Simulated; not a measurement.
# BiIF: settings compared

Launch command:

```bash
dft run input.yaml --threads 1 --pin off --max-ram 2560MiB --backend cpu --events-out ev --progress --plain --runs-dir out
```

Input:

```yaml
crystal:
  lattice:
    - [4.082523, 0.0, 0.0]
    - [0.0, 4.082523, 0.0]
    - [0.0, 0.0, 9.305301]
  atoms:
    - { symbol: Bi, position: [0.0, 0.5, 0.132] }
    - { symbol: Bi, position: [0.5, 0.0, 0.868] }
    - { symbol: F, position: [0.0, 0.0, 0.0] }
    - { symbol: F, position: [0.5, 0.5, 0.0] }
    - { symbol: I, position: [0.0, 0.5, 0.667] }
    - { symbol: I, position: [0.5, 0.0, 0.333] }
  symmetry: { tolerance: 0.0003 }
kpoints:
  mp_grid: { grid: [5, 5, 2], shift: [0, 0, 0] }
magnetization:
  spin_polarized: false
scf:
  occupations: { method: fermi_dirac, width: 0.0101 }
hamiltonian:
  pseudopotentials: { kind: paw }
  xc: pbe
basis:
  ecutwfc: 420
output:
  forces: true
  stress: true
  eigenvalues: true
  write_density: true
  write_potential: true
  elf: true
  volumetric_format: npy
```

Origin of the cell: a known structure type with other elements, at an estimated volume, so it need not be a known compound.

Output of this run (shortened):

```
Pseudopotentials: kind: paw
Pseudopotential: Bi, paw, valence charge 15, recommended cutoff 420 eV (normal), Bi.paw
Pseudopotential: F, paw, valence charge 7, recommended cutoff 420 eV (normal), F.paw
Pseudopotential: I, paw, valence charge 17, recommended cutoff 420 eV (normal), I.paw
Functional definition: PBE
  exchange = pbe_x(kappa = kappa, mu = beta*pi^2/3)
  correlation = pbe_c(beta = beta)
Crystal: 6 atoms, lattice volume = 155.091 Å³
Basis set: ecut = 420 eV, 3039 PW (Γ), exchange–correlation on 60×60×128 points (8 copies of the dense FFT grid, shifted against one another)
Bands: 47, of which v1, the nominal top of the filled ones, is band 39 counted from 1 (38 counted from 0)
Symmetry: 16 space group operations
Space group: P4/nmm (ITA 129), of the structure as read, at distance tolerance 1.6e-3 Å
[… 7 lines left out …]
Initial density: superposition of atomic densities (neutral atoms: chi_scale 0, normalization atom), corrected by the library's trained network
Functional: x = pbe(κ = 0.804, μ = 0.219515), c = pbe(β = 0.066725)
SCF iter   1: F=—  HF=-41434.816438 eV  Δρ=3.32e-3  dr2=1.34e-2
SCF iter   2: F=—  HF=-41434.816594 eV  Δρ=1.25e-3  dr2=2.82e-3  defer=36
SCF iter   3: F=—  HF=-41434.816532 eV  Δρ=4.92e-4  dr2=8.00e-4  defer=36
SCF iter   4: F=—  HF=-41434.816425 eV  Δρ=2.46e-4  dr2=2.23e-4  defer=36
SCF iter   5: F=—  HF=-41434.816392 eV  Δρ=8.37e-5  dr2=4.34e-5  defer=36
SCF iter   6: F=—  HF=-41434.816377 eV  Δρ=3.17e-5  dr2=5.10e-6  defer=36
SCF iter   7: F=—  HF=-41434.816376 eV  Δρ=1.23e-5  dr2=2.53e-7  defer=36
SCF iter   8: F=-41434.816376 eV  HF=-41434.816376 eV  Δρ=2.74e-6  dr2=1.75e-8
SCF 1 converged in 8 iterations: F = -41434.816376 eV  dr2 = 1.75e-8
SCF converged after 8 iterations
Free energy (F): -41434.816376 eV
Harris-Foulkes:  -41434.816376 eV  (|F-HF|=1.62e-9)
Internal energy: -41434.814843 eV  (E = F + TS)
E sigma→0 (E₀):  -41434.815610 eV
Entropy (-TS):   -0.001534 eV (-0.256 meV/atom)
Fermi energy:    9.826886 eV
--- Per-component energies (eV) ---
  E_band       = -991.326366
  E_kinetic    = 1398.891976
  E_local      = -8880.001364  (includes V_loc(G=0)·N_el)
  E_nonlocal   = 1088.516534
  E_hartree    = 3844.616327
  E_xc         = -721.509779
  E_vxc        = -754.011660  (∫ρ·V_xc dr)
  E_paw        = -31356.943614  (= ΣΔE_a)
  E_vpaw       = -1533.954066  (= ΣTr[D̂ρ^β])
  E_aug_tail   = 0.003144  (compensation charges beyond the density's cutoff)
  E_ewald      = -6808.388066
  E_smearing   = -0.001534  (= −TS)
  Σ components = -41434.816376   (vs F -41434.816376, Δ=0.00e0)
--- Forces (eV/Å), atoms counted from 1 ---
  atom   1  Bi     0.000000     0.000000     2.580227
  atom   2  Bi     0.000000     0.000000    -2.580227
  atom   3  F      0.000000     0.000000     0.000000
  atom   4  F      0.000000     0.000000     0.000000
  atom   5  I      0.000000     0.000000     0.370367
  atom   6  I      0.000000     0.000000    -0.370367
  max |Σ_I F_I| component: 0.0 eV/Å
--- Stress (GPa, compression-positive) ---
        9.256091       0.000000       0.000000
        0.000000       9.256091       0.000000
        0.000000       0.000000       5.059889
  P = ⅓ Tr σ = 7.8574 GPa (78.574 kbar)
```

The same input was run again with these changes:

1. `scf.lower_state_search` default → "off"
2. `scf.convergence.dr2_threshold` default → 1.0e-11; `crystal.symmetry` { tolerance: 0.0003 } → { detect: false }
3. `basis.ecutwfc` 420 → "58.8 Ry"
4. `scf.occupations` { method: fermi_dirac, width: 0.0101 } → { method: methfessel_paxton, width: 1.0 }; `scf.max_iter` default → 50

| run | end | SCF iterations | P (GPa) | max force component (eV/Å) | gap on mesh (eV) | moment (μB) | ΔE(σ→0) (meV/atom) |
| --- | --- | --- | --- | --- | --- | --- | --- |
| base | converged | 8 | 7.86 | 2.580 | none | – | 0 |
| 1 | converged | 8 | 7.86 | 2.580 | none | – | 0.00 |
| 2 | converged | 11 | 7.86 | 2.580 | none | – | 0.00 |
| 3 | converged | 8 | 7.85 | 2.577 | none | – | -3.02 |
| 4 | converged | 7 | 7.73 | 2.595 | – | – | 4.39 |

Energies are compared only where functional, datasets, charge and starting cell are the same.

Not properties of the system: run 4 (a smearing of electronvolts).

Caveats of the base run: no spin, though holes on the anions or broken bonds may carry moments; no spin-orbit coupling, though heavy elements are present; the k mesh is coarse if the cell is a metal.

Run 4: wide smearing.

Time of the base run: 5.5 s on 1 thread of Intel(R) Xeon(R) 6975P-C (Granite Rapids) (shared host), peak memory 0.49 GiB, from the program's own first density.
